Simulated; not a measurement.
hypothetical Pt (simple cubic)

```
CELL_PARAMETERS angstrom
      2.58718     0.00000     0.00000
      0.00000     2.58718     0.00000
      0.00000     0.00000     2.58718
ATOMIC_POSITIONS crystal
  Pt 0.00000 0.00000 0.00000
```

The slice is a {100} plane (indices of the conventional cell) through the point (0.000, 0.000, 0.000) (fractional), spanned by u = [100] and v = [010] in vectors of this cell: u (2.59 Å) and v (2.59 Å, at 90° to u). It covers one period; positions are fractions (u, v).

The numbers are results of PBEsol (plane waves to 420 eV, PAW, scalar-relativistic), not measurements. k mesh 18×18×18. These are valence fields of a PAW run, semicore shells included where kept as valence: close to a nucleus they are smooth pseudo fields. Pt is run without spin polarisation. Pt was placed on the given prototype; in this space group it isn't among the measured cells at hand, so it is a hypothetical phase, unless it forms under other conditions; the measured ambient cells at hand have space group No. 225. Pt was relaxed with its symmetry unable to fall. Spin-orbit coupling is left out, though Pt is heavy.

Problem. What is the ELF at the midpoint of the shortest Pt–Pt line in this plane (2.59 Å)?

Solution. 0.32.

Problem. What is the valence density on the shortest Pt–Pt line in this plane (2.59 Å), at its midpoint?

Solution. 0.52 e/Å³.

Problem. Sketch the electron localisation function (ELF) on this plane as a map.

Solution. 
```
|xxxx@#+-:---:-+#@xxx|
|xxxx@#+-::-::-+#@xxx|
|xxx@@#+-::-::-+#@@xx|
|@@@@#*=-:::::-=*#@@@|
|####*+-:::::::-+*###|
|++++=-:::...:::-=+++|
|-----:::.....:::----|
|:::::::..   ..::::::|
|--::::..     ..::::-|
|----::..     ..::---|
|--::::..     ..::::-|
|:::::::..   ..::::::|
|-----:::.....:::----|
|++++=-:::...:::-=+++|
|####*+-:::::::-+*###|
|@@@@#*=-:::::-=*#@@@|
|xxx@@#+-::-::-+#@@xx|
|xxxx@#+-::-::-+#@xxx|
|xxxx@#+-:---:-+#@xxx|
|xxxx@#+-:---:-+#@xxx|
```
Scale: ten equal steps from 0.15 (start of ' ') to 0.65 (end of '@'), in the order ' .:-=+*#%@'. Values: electron localisation function (ELF). The map has 20 points along u (one character each, u = 0 at the left) and 20 along v (v = 0 in the bottom row). Points within 0.5 Å of a nucleus are blanked (x), as the pseudised field means little there.
